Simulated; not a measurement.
Input and command of a calculation (plane waves; scalar-relativistic PAW potentials unless the input names others):

```yaml
crystal:
  lattice:
    - [8.2794972008, 0.0, 0.0]
    - [0.0, 8.2794972008, 0.0]
    - [0.0, 0.0, 4.0698079065]
  atoms:
    - { symbol: Te, position: [0.0, 0.0, -0.0173448763] }
    - { symbol: Te, position: [0.5, 0.5, 0.5173448763] }
    - { symbol: I, position: [0.3117330242, 0.3117330242, 0.0491423685] }
    - { symbol: I, position: [0.6882669758, 0.6882669758, 0.0491423685] }
    - { symbol: I, position: [0.1882669758, 0.8117330242, 0.4508576315] }
    - { symbol: I, position: [0.8117330242, 0.1882669758, 0.4508576315] }
basis:
  ecutwfc: 420
kpoints:
  mp_grid: { grid: [4, 4, 8], kspacing: 0.3 }
hamiltonian:
  xc: pbe
  dispersion: d3bj
scf:
  occupations: { method: gaussian, width: 0.05 }
  max_iter: 75
output:
  forces: true
  eigenvalues: true
  stress: true
```

```bash
dft run input.yaml --threads 2 --pin off --max-ram 5120MiB --backend cpu --events-out ev --progress --plain --runs-dir out
```

Task: What is wrong with this input?

Result: The program refuses it, because of a mesh typed together with a spacing (kpoints.mp_grid.kspacing: not typed → 0.3). Without that key it is accepted.

Abridged log:
```
Error: invalid value for `kpoints.mp_grid.kspacing`: mutually exclusive with `grid` — set one or the other
```